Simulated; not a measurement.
## Computed frozen-phonon scan: Cs2SnI6 (K2PtCl6 type, space group Fm-3m)

Starting cell, Cs$_{2}$SnI$_{6}$ (K2PtCl6 type, space group Fm-3m):

```
CELL_PARAMETERS angstrom
      0.00000     6.01654     6.01654
      6.01654     0.00000     6.01654
      6.01654     6.01654     0.00000
ATOMIC_POSITIONS crystal
  Cs 0.25000 0.25000 0.25000
  Cs 0.75000 0.75000 0.75000
  Sn 0.00000 0.00000 0.00000
  I  0.75807 0.24193 0.24193
  I  0.24193 0.75807 0.75807
  I  0.24193 0.75807 0.24193
  I  0.75807 0.24193 0.75807
  I  0.24193 0.24193 0.75807
  I  0.75807 0.75807 0.24193
```

The atoms are displaced by Q × the pattern below (from a DFPT mode at Γ, largest move 1; Q in Å), at fixed cell. It is one choice among 2 degenerate patterns.

```json
[
 {"atom": "I4", "x": "-0.354", "y": "0.000", "z": "0.000"},
 {"atom": "I5", "x": "0.354", "y": "0.000", "z": "0.000"},
 {"atom": "I6", "x": "0.000", "y": "-0.646", "z": "0.000"},
 {"atom": "I7", "x": "0.000", "y": "0.646", "z": "0.000"},
 {"atom": "I8", "x": "0.000", "y": "0.000", "z": "1.000"},
 {"atom": "I9", "x": "0.000", "y": "0.000", "z": "-1.000"}
]
```

Atoms not listed stay in place.

All values below come from PBE (plane waves to 420 eV, PAW, scalar-relativistic). k mesh 5×5×5 (Γ-centred), Fermi-Dirac smearing 0.05 eV. Energies are smeared free energies. Compression counts positive. Cs2SnI6 was relaxed with its symmetry unable to fall. Spin-orbit coupling is left out, though I is heavy. The relaxed volume of Cs2SnI6 is well above the measured one; the method has no dispersion term. ΔE is measured from the undisplaced structure.

```
Q (Å)   ΔE (meV/cell)  P (GPa)  −dE/dQ from forces (eV/Å)
------  -------------  -------  -------------------------
-0.100           58.6     0.08                      1.217
-0.083           40.2     0.06                      0.994
-0.067           25.4     0.04                      0.780
-0.050           14.1     0.03                      0.574
-0.033            6.2     0.02                      0.376
-0.017            1.5     0.01                      0.185
0.000             0.0     0.01                      0.000
0.017             1.5     0.01                     -0.179
0.033             5.9     0.02                     -0.353
0.050            13.3     0.03                     -0.523
0.067            23.4     0.04                     -0.688
0.083            36.2     0.06                     -0.850
0.100            51.7     0.08                     -1.009
```

Summary:

Energy at Q = 0.100 Å: 51.7 meV/cell
Space group of the distorted cell: Fmmm (No. 69), lowered from Fm-3m
Symmetry of the curve: not even: the negative side lies higher at ±0.100 Å
Shape of the curve: a single well with its minimum at or next to zero displacement
Harmonic wavenumber from the curvature (finite differences): 87 cm⁻¹

(For displaced atoms, the force is minus the slope of the energy, and its curvature is a force constant, which sets phonon frequencies.)
